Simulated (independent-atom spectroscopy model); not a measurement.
## X-ray fluorescence of Li₂Mn₃GaO₈

Material: Li₂Mn₃GaO₈, density 4.269 g/cm³ (from a DFT-relaxed cell). Simulated primary fluorescence of a thick homogeneous sample (Sherman equation, xraylib cascade cross sections); no secondary enhancement or detector response. Only a fixed set of main lines is modelled (Kα, Kβ; from Sc Lℓ, Lη, Lα, Lβ1-4,6,15, Lγ1-3; from Gd Mα and Mβ, which are rough), and Siegbahn partners within 80 eV are merged at their weighted mean. Lines under 1 keV or 0.3 % are left out.

Input settings:

```yaml
task: "xrf"
elements: ["Li", "Mn", "Ga", "O"]
counts: [2, 3, 1, 8]
density: 4.269   # g/cm^3
photon_energy: 8.048   # keV
incidence_angle: 90   # deg
take_off_angle: 30   # deg
```

Conditions: 8.048 keV photons, incidence 90°, take-off 30° from the surface.

| energy (keV) | assignment | relative intensity | depth (μm) |
| --- | --- | --- | --- |
| 5.895 | Mn Kα1,2 | 100.0 | 8.5 |
| 6.490 | Mn Kβ1,3 | 15.2 | 9.7 |

The depth is the 1/e sampling depth of each line in this geometry.

No peak is listed for Li, Ga, O: its lines are not excited, lie outside the range or fall under the cut.
